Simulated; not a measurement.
Ag$_{2}$H$_{2}$IOF in space group P2_1 (No. 4; Pearson symbol mP14) under volume change, plane-wave PAW r²SCAN+D4, shape and atoms relaxed at each volume.

| V (Å³/atom) | E − E(relaxed) (meV/atom) | P (GPa) | gap on the k-mesh (eV) |
|---|---|---|---|
| 14.439 | 15.7 | 3.97 | 1.42 |
| 14.915 | ___ | ___ | ___ |
| 15.391 | 1.5 | 1.04 | 1.49 |
| 15.867 | 0.0 | 0.00 | 1.55 |
| 16.343 | ___ | ___ | ___ |
| 16.819 | 4.0 | -1.17 | 1.75 |

Problem. Fill in the missing entries.

Solution. 
- 14.915, E − E(relaxed) (meV/atom): 6.4
- 14.915, P (GPa): 2.37
- 14.915, gap on the k-mesh (eV): 1.45
- 16.343, E − E(relaxed) (meV/atom): 1.2
- 16.343, P (GPa): -0.73
- 16.343, gap on the k-mesh (eV): 1.64

Problem. What does a third-order Birch–Murnaghan fit give for V₀, B₀ and B′?

Solution. V₀ = 15.89 Å³/atom, B₀ = 27.7 GPa, B′ = 9.0.

Problem. How does the gap respond to pressure near equilibrium?

Solution. dE_g/d ln V ≈ 2.5 eV, so dE_g/dP = −(dE_g/d ln V)/B₀ ≈ -92 meV/GPa (for the gap sampled on this mesh).

The workflow started from a Materials Project entry (that database holds measured and hypothetical structures alike); the Crystallography Open Database copy checked does not list it. Whether it is the stable phase at ambient conditions was not checked. The r²SCAN+D4 relaxation kept the symmetry of its start; whether a distortion lowers the energy is not shown. The run is not spin-polarised. Scalar-relativistic: spin–orbit coupling is off unless named, which matters more the heavier the elements.

Potentials: the later of the program's two PAW sets.
